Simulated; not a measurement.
BaTiO₃ (P4mm), relaxed with PBE (plane waves, PAW): a = b = 3.9858 Å, c = 4.1998 Å, α = β = γ = 90.00°.

| Quantity | Result |
|---|---|
| gap (eV) | 1.84 |
| ΔH_f (eV/atom) | -3.08 |
| B₀ by P(V) fit (GPa) | 78.9 |
| electron conductivity mass (mₑ) | 0.66 |

Question: The same phase is relaxed and computed with PBEsol in the same code. What are the cell and these values now?

Answer: a = b = 3.9553 Å, c = 4.0445 Å, α = β = γ = 90.00°.

* **gap (eV)**: 1.85
* **ΔH_f (eV/atom)**: -3.18
* **B₀ by P(V) fit (GPa)**: 122
* **electron conductivity mass (mₑ)**: 0.59

All cells were relaxed under the symmetry of their starts (and spin orders); stability against distortions was not tested throughout. Rows with no word on spin ran without spin polarisation. Scalar-relativistic: spin–orbit coupling is off unless named, which matters more the heavier the elements.

Potentials: the later of the program's two PAW sets.

The program is a plane-wave DFT code.

Formation energies count from the lowest solids of the elements computed at the same level, not from gases.
